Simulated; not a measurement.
The relaxed structure here is a generated cell of Hg: the first start was made by placing the elements on the sites of a structure type, and the end was not matched to a known phase here, so it may be hypothetical.

A relaxed structure of Hg. Space group Pm-3n (No. 223). Computed with PBEsol (plane waves to 420 eV, PAW, scalar-relativistic).

```cif
data_Hg8
_chemical_formula_sum 'Hg8'
_space_group_name_H-M_alt 'P 1'
_space_group_IT_number 1
_cell_length_a 5.77404
_cell_length_b 5.77404
_cell_length_c 5.77404
_cell_angle_alpha 90.000
_cell_angle_beta 90.000
_cell_angle_gamma 90.000
loop_
_space_group_symop_operation_xyz
  'x, y, z'
loop_
_atom_site_label
_atom_site_type_symbol
_atom_site_fract_x
_atom_site_fract_y
_atom_site_fract_z
_atom_site_occupancy
Hg1 Hg 0.25000 0.00000 0.50000 1
Hg2 Hg 0.75000 0.00000 0.50000 1
Hg3 Hg 0.00000 0.50000 0.25000 1
Hg4 Hg 0.00000 0.50000 0.75000 1
Hg5 Hg 0.50000 0.25000 0.00000 1
Hg6 Hg 0.50000 0.75000 0.00000 1
Hg7 Hg 0.00000 0.00000 0.00000 1
Hg8 Hg 0.50000 0.50000 0.50000 1
```

- Volume per atom: 24.06 Å³
- Density: 13.84 g/cm³
- Band gap: no gap (metallic)
- Density of states at the Fermi level: about 0.25 states/eV/atom (0.05 eV Fermi–Dirac broadening, 8×8×8 k-mesh)
- Shortest distances: Hg–Hg 2.89 Å
- k-mesh: 8×8×8

Band energies at high-symmetry points (eV from the Fermi level; labels of this space group; no spin-orbit coupling), from −5 eV up to 5.0 eV:

```tsv
point	energies
Γ	-2.82 -2.82 -2.76 -2.21 -2.21 -2.21 0.34 1.70 1.70 1.85 1.85 1.85 3.21 3.21 3.21 4.39 4.39 4.39
X	-2.09 -2.09 -1.96 -1.96 -0.71 -0.71 -0.68 -0.68 2.35 2.35 3.05 3.05 4.49 4.49
M	-1.81 -0.79 -0.79 -0.49 0.22 0.61 0.61 1.84 4.47 4.76
R	-4.23 -4.23 -4.23 -4.23 -4.23 -4.23 -3.96 -3.96
```

No spin polarisation in the result.

The run could not lose the symmetry of its start, so the end can be a saddle point.

All atoms sit on sites fixed by symmetry, so only the cell could relax.
